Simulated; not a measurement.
Level of theory: DFT PBE, scalar-relativistic, plane waves, PAW. No spin polarisation.

A search for Bi₃SbO₃ relaxed 30 candidates briefly (structure types from databases with the species swapped, cells proposed by chemical analogy and random cells on Wyckoff sites, of up to 14 atoms; 2 more gave no result) and refined the best few, then tested the leader with random kicks.

Energies over the elements count from the elements' standard structures at the same level (O₂ as a molecule), with no fitted energy shifts.

Q: What did the search find?

A: Space group Pm (No. 6), monoclinic, a = 4.281 Å, b = 7.605 Å, c = 9.437 Å, β = 92.5°. Sb is surrounded by 1 O at 2.04 Å and 2 Bi at 3.03–3.04 Å; around Bi on a site of symmetry m lie 3 O at 2.22–2.29 Å and 3 O at 2.53–2.60 Å; Bi on a second site of symmetry m has 3 O at 2.20–2.28 Å, 2 O at 2.55 Å and 1 O at 2.78 Å; around Bi on a site of symmetry 1 lie 4 O at 2.26–2.49 Å and 4 Bi at 3.47–3.66 Å; O on a site of symmetry 1 is surrounded by 2 Bi at 2.26–2.29 Å, 2 Bi at 2.49–2.55 Å and 4 O at 2.78–2.91 Å; 5 more sites not described. It came from a random cell (P4mm), after a further fall when its atoms were moved at random. Its energy over the elements is −0.73 eV/atom, and it has no gap on the mesh. Its phonons weren't computed.

Space group Pm (No. 6). a = 4.281 Å, b = 7.605 Å, c = 9.437 Å, α = 90.00°, β = 92.47°, γ = 90.00°
```json
{"atom": "Sb", "site": "2c", "symmetry": "1", "x": "0.0157", "y": "0.2796", "z": "0.7011"}
{"atom": "Bi", "site": "1a", "symmetry": "m", "x": "0.5454", "y": "0.0000", "z": "0.0099"}
{"atom": "Bi", "site": "1b", "symmetry": "m", "x": "0.5636", "y": "0.5000", "z": "0.0010"}
{"atom": "Bi", "site": "2c", "symmetry": "1", "x": "0.0089", "y": "0.2465", "z": "0.2712"}
{"atom": "Bi", "site": "1a", "symmetry": "m", "x": "0.6319", "y": "0.0000", "z": "0.5417"}
{"atom": "Bi", "site": "1b", "symmetry": "m", "x": "0.5958", "y": "0.5000", "z": "0.5042"}
{"atom": "O", "site": "2c", "symmetry": "1", "x": "0.5272", "y": "0.2335", "z": "0.1627"}
{"atom": "O", "site": "1a", "symmetry": "m", "x": "0.0149", "y": "0.0000", "z": "0.1193"}
{"atom": "O", "site": "1b", "symmetry": "m", "x": "0.9976", "y": "0.5000", "z": "0.1353"}
{"atom": "O", "site": "2c", "symmetry": "1", "x": "0.7742", "y": "0.7295", "z": "0.8821"}
```

It is the lowest that this search found, not a proven ground state; larger cells weren't tried, and a mixture of other phases may lie lower. Spin–orbit coupling, which can matter for Bi and Sb, is left out. The runs of the search kept here took about 260 CPU minutes on AMD EPYC 9R45 96-Core Processor (Zen 5), a shared host. Some types were kept out of the candidates beforehand, so the set may lack a known form.
